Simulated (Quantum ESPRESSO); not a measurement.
```
K2NaCl3
1.0
    4.27397     0.00000     0.00000
   -2.13699     3.70137     0.00000
    0.00000     0.00000    10.57067
K Na Cl
2 1 3
Direct
  0.33333   0.66667   0.67902
  0.66667   0.33333   0.32098
  0.00000   0.00000   0.00000
  0.33333   0.66667   0.14299
  0.66667   0.33333   0.85701
  0.00000   0.00000   0.50000
```
Geometry: a computed entry of the Materials Project; it was not checked against measured cells. It is K2NaCl3 in P-3m1; whether this form has been observed was not checked. Stability against distortions was not tested.

A lattice sum over point charges, one formal value an element (K +1, Na +1, Cl -1), with no Sternheimer factor, costs far less than a self-consistent run. Taken along the main axis of each site's self-consistent tensor, it gives:

```
site              V along that axis, point charges (a.u.)
----------------  ---------------------------------------
K (atoms 1, 2)                                     -0.004
Na (atom 3)                                         0.008
Cl1 (atoms 4, 5)                                   -0.001
Cl2 (atom 6)                                        0.004
```

Question: How do the values of the PAW reconstruction of the field gradient on a scalar-relativistic PBE ground state (a modified build of Quantum ESPRESSO, JTH datasets) compare?

Answer: 
| site | Vzz, PAW (a.u.) | PAW over point charges |
|---|---|---|
| K | -0.068 | 18 |
| Na | 0.038 | 4.9 |
| Cl1 | -0.068 | – |
| Cl2 | 0.087 | 25 |
  Cores are frozen. Against all-electron runs on small test molecules, this scheme's |Vzz| missed by +10 % on K, −3 to −9 % on Cl. Na had no test against all-electron runs.
